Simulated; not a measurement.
## PbS with Se replacing S: gradients before and after relaxing the atoms

Start: a supercell of PbS (rock salt type, Fm-3m) built from an entry of the Crystallography Open Database (COD) (the entry's cell lengths or inner coordinates differ somewhat from later room-temperature determinations), with all atoms left at the host's positions.

Space group Fm-3m (No. 225); a = 17.7945 Å.

| site | Wyckoff | site symmetry | x | y | z |
| --- | --- | --- | --- | --- | --- |
| Pb1 | 32f | .3m | 0.3333 | 0.8333 | 0.8333 |
| Pb2 | 24e | 4m.m | 0.5000 | 0.0000 | 0.8333 |
| Pb6 | 48h | m.m2 | 0.8333 | 0.1667 | 0.0000 |
| Pb27 | 4a | m-3m | 0.0000 | 0.5000 | 0.5000 |
| Se | 4b | m-3m | 0.5000 | 0.0000 | 0.0000 |
| S29 | 48i | m.m2 | 0.6667 | 0.1667 | 0.0000 |
| S32 | 32f | .3m | 0.8333 | 0.1667 | 0.1667 |
| S42 | 24e | 4m.m | 0.0000 | 0.5000 | 0.3333 |

One atom of each set is listed; the run and its k-mesh use a cell of 54 atoms with edges of 12.58, 12.58, 12.58 Å.

Method: Kohn–Sham DFT, PBE, plane waves and PAW, scalar-relativistic, 420 eV cutoff, Γ-centred 2×2×2 k-points, Fermi–Dirac smearing 0.01 eV.

The largest force at the start is 0.34 eV/Å. Relaxing the ions at fixed cell moves them by 0.050 Å at most (atom 5, Pb) and 0.018 Å rms.

| site | moved (Å) | first shell before | first shell after | V_zz before (10²¹ V/m²) | η before |
| --- | --- | --- | --- | --- | --- |
| Pb1 | 0.000 | 6 S at 2.97 Å | 6 S at 2.97 Å | -0.018 | 0.00 |
| Pb2 | 0.050 | 5 S at 2.97 Å, 1 Se at 2.97 Å | 5 S at 2.94–2.97 Å, 1 Se at 3.02 Å | -4.04 | 0.00 |
| Pb6 | 0.001 | 6 S at 2.97 Å | 6 S at 2.96–2.97 Å | 0.061 | 0.18 |
| Se | 0.000 | 6 Pb at 2.97 Å | 6 Pb at 3.02 Å | 0.00 | – |
| S29 | 0.004 | 6 Pb at 2.97 Å | 6 Pb at 2.96–2.97 Å | 0.078 | 0.32 |
| S32 | 0.000 | 6 Pb at 2.97 Å | 6 Pb at 2.97 Å | -0.007 | 0.00 |
| S42 | 0.020 | 6 Pb at 2.97 Å | 6 Pb at 2.94–2.97 Å | -0.044 | 0.00 |

Task: How do the gradients change?

Result: 

| site | V_zz after | η after | change of V_zz |
| --- | --- | --- | --- |
| Pb1 | 0.085 | 0.00 | +0.10 |
| Pb2 | -5.26 | 0.00 | -1.22 |
| Pb6 | -0.22 | 0.05 | – |
| Se | 0.00 | – | 0.00 |
| S29 | 0.29 | 0.94 | – |
| S32 | -0.031 | 0.00 | -0.02 |
| S42 | 0.079 | 0.00 | +0.12 |

The largest change of V_zz along a kept axis is on Pb2, from -4.04 to -5.26. In per cent, |V_zz| changes by +30 on Pb (all sites that start above 0.5). V_zz changes sign on S42 (same axis). On S29, Pb6 the largest principal value lies along another axis in the second run, so the two V_zz can't be compared directly. Other sites without a gradient aren't listed.

The defect repeats with the cell of 54 atoms, so it feels its images: sites between two images don't show the values beside a lone defect, and zeros or small values of η there can come from the images' arrangement. Spin–orbit coupling is left out, which by the program's warning shifts gradients at and beside heavy atoms such as Pb by some per cent, and by up to a factor of two. With a gap of 0.3 eV on this mesh, small gradients can still move by 0.1 × 10²¹ V/m² or more as the k-mesh gets denser.
Before: The neighbours have not yet relaxed around the defect (largest force 0.34 eV/Å), so a real crystal will differ.
After: The relaxation keeps the site symmetry m-3m of the start, so the impurity can't leave its site; a start off the site could end lower.

Time and hardware: of two timed runs behind this (inputs of 54 atoms), the shorter took 48 s of wall time and the longer 1.9 min, on 4 threads of Arm Neoverse V2. Launch command: `dft run input.yaml --threads 4 --pin off --max-ram 8192MiB --backend cpu --events-out ev --progress --plain --runs-dir out`. The machines were shared, and the program was a development build.
